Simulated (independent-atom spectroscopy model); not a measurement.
Calculated thin-foil intensities (RBEB ionisation, xraylib yields and rates) for an ideal detector. Only a fixed set of main lines is modelled (Kα, Kβ; from Sc Lℓ, Lη, Lα, Lβ1-4,6,15, Lγ1-3; from Gd Mα and Mβ, which are rough), and Siegbahn partners within 80 eV are merged at their weighted mean. Lines under 0.5 % are left out. Conditions: 200 keV beam, spectrum up to 10 keV.

Task: Which composition gives this spectrum?

```
energy (keV)  relative intensity
       1.037                 4.9
       1.068                 1.9
       1.188               100.0
       1.219                42.3
       1.239                60.6
       1.272                23.5
       1.291                 5.5
       1.487                81.0
       1.554                 1.1
       5.546                 4.0
       6.269                95.1
       6.284                 1.1
       6.940                 8.2
       6.977                42.1
       7.097                11.6
       7.116                0.93
       7.367                16.0
       8.105                 7.4
       8.413                 4.8
       9.876                84.0
```

In this model the signal per atom, relative to the largest, is 1.00 for the peak at 1.188, 0.951 for the peak at 6.269, 0.810 for the peak at 1.487.

A. TbAl₂Ge₂
B. TbAlGe
C. Tb₂AlGe₃
D. Tb₂Al₅Ge₂

Result: B. Assignments: 1.037 Ge Lℓ, 1.068 Ge Lη, 1.188 Ge Lα1,2, 1.219 Ge Lβ1, 1.239 Tb Mα1,2, 1.272 Tb Mβ, 1.291 Ge Lβ3,4, 1.487 Al Kα1,2, 1.554 Al Kβ1,3, 5.546 Tb Lℓ, 6.269 Tb Lα1,2, 6.284 Tb Lη, 6.940 Tb Lβ4, 6.977 Tb Lβ1, 7.097 Tb Lβ3, 7.116 Tb Lβ6, 7.367 Tb Lβ2,15, 8.105 Tb Lγ1, 8.413 Tb Lγ2,3, 9.876 Ge Kα1,2. Intensity over signal per atom gives Ge 100.0/1.00 ≈ 100, Tb 95.1/0.951 ≈ 100, Al 81.0/0.810 ≈ 100, in the ratio 1 : 1 : 1.
